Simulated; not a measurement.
Values for one crystal, relaxed and computed with r²SCAN in a plane-wave PAW code; other levels are named.

| Item | Result |
|---|---|
| Volume per atom | 28.50 Å³ |
| Band gap | 0.09 eV (direct) |
| Valence-band maximum | at Γ |
| Pressure derivative B′ | 5.6 |
| Bulk modulus (Birch–Murnaghan fit) | 36.8 GPa |
| Formation energy from the elements (no fitted shifts) | 0.063 eV/atom |
| Conduction-band minimum | at Γ |

Which compound is it?
A. NiCl2, R-3m (Ni on 3a, Cl on 6c)
B. CrAuS2, R-3m (Au on 3a, Cr on 3b, S on 6c)
C. CuI, R-3m (Cu on 6c, I on 3a, I on 3b)
D. HfIN, R-3m (Hf on 6c, I on 6c, N on 6c)

C, CuI, R-3m (Cu on 6c, I on 3a, I on 3b)

The first step of the workflow began from a Materials Project structure, measured or hypothetical; the Crystallography Open Database copy checked does not list it. It is not the phase usual at ambient conditions (space group No. 216). The cell was relaxed with r²SCAN under the symmetry of its start; whether a distortion lowers the energy is not shown. No spin polarisation was allowed. The references are the lowest solids computed at this level, not always the standard phases. Scalar-relativistic: spin–orbit coupling is off unless named, which matters more the heavier the elements.

Potentials: the later of the program's two PAW sets.
